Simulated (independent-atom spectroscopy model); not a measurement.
**X-ray reflectivity of Be / Bi₂Se₃ / SrTiO₃**

Simulated: specular X-ray reflectivity by Parratt recursion with Névot-Croce roughness and Henke factors; no beam divergence or background; θ is the grazing angle of incidence, not 2θ. Photon energy 8047.8 eV; layers from the top.

```
 layer  density (g/cm³)  thickness (nm)  roughness of its top (nm)
    Be             1.78            4.72                       0.22
Bi₂Se₃             6.36            15.3                       0.49
SrTiO₃             5.12       substrate                       0.32
```

```
θ (°)  log₁₀ R
  0.1    -0.01
 0.15    -0.02
  0.2    -0.03
 0.25    -0.06
  0.3    -0.17
 0.35    -0.77
  0.4    -1.51
 0.45    -2.13
  0.5    -2.38
 0.55    -2.53
  0.6    -2.69
 0.65    -2.86
  0.7    -2.95
 0.75    -2.90
  0.8    -2.85
 0.85    -2.92
  0.9    -3.07
 0.95    -3.22
    1    -3.27
 1.05    -3.32
  1.1    -3.48
 1.15    -3.74
  1.2    -4.02
 1.25    -4.18
  1.3    -4.34
 1.35    -4.64
  1.4    -5.10
 1.45    -5.45
  1.5    -5.46
 1.55    -5.19
  1.6    -4.84
 1.65    -4.64
  1.7    -4.61
 1.75    -4.70
  1.8    -4.76
 1.85    -4.72
  1.9    -4.70
 1.95    -4.79
    2    -5.00
 2.05    -5.20
```

The reflectivity stays below one half from 0.35° on. Away from its ends the grid shows 3 minima deeper than 0.02 in log₁₀ R, and log₁₀ R is -5.2 at 2.05°.
